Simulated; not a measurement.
Is this ZnInO stable against decomposition?

These are results of DFT PBE, scalar-relativistic, plane waves, PAW, not measurements. All cells share a 420 eV cutoff and Γ-centred k meshes spaced at most about 0.3 Å⁻¹ (about 0.25 or finer for metals, 2π included). No spin polarisation.

Formation energies are uncorrected and refer to the elements' standard structures at the same level (O₂ as a molecule).

All energies are static (0 K, no zero-point motion).

The competitors are the elements and 11 reference phases of this chemical system (from databases or known types, among them In2O, In2O3, InO, InO2, Zn3In, Zn3In2O6, Zn5O12, ZnIn2O4), relaxed at the same level; other known phases may be missing.

The candidate was reached from: TaMoN type (P4/nmm).

```xyz
6
Lattice="3.0058 0.0000 0.0000 0.0000 3.0058 0.0000 0.0000 0.0000 11.0054" Properties=species:S:1:pos:R:3 pbc="T T T"
Zn    0.0000    1.5029    4.4170
Zn    1.5029    0.0000    6.5883
In    0.0000    1.5029    9.5613
In    1.5029    0.0000    1.4441
O     0.0000    1.5029    6.6115
O     1.5029    0.0000    4.3939
```

Question: Into what would it decompose?

Answer: Its formation energy is -0.714 eV/atom. The lowest competing mixture at this composition is this:

```csv
phase,space group,source,share of atoms,ΔE_f (eV/atom)
In,-,element,0.3333,-0.0017
ZnO,P6_3mc (No. 186),COD,0.6667,-1.424
```

The lowest database cell of In (-0.0017) lies slightly below the reference, hence the non-zero entry.

The mixture lies at -0.950 eV/atom, and the candidate lies 0.24 eV/atom above it. The candidate matches no cell in the subsets of the Crystallography Open Database and the Materials Project at hand. The margin is far too high for a likely synthesis.
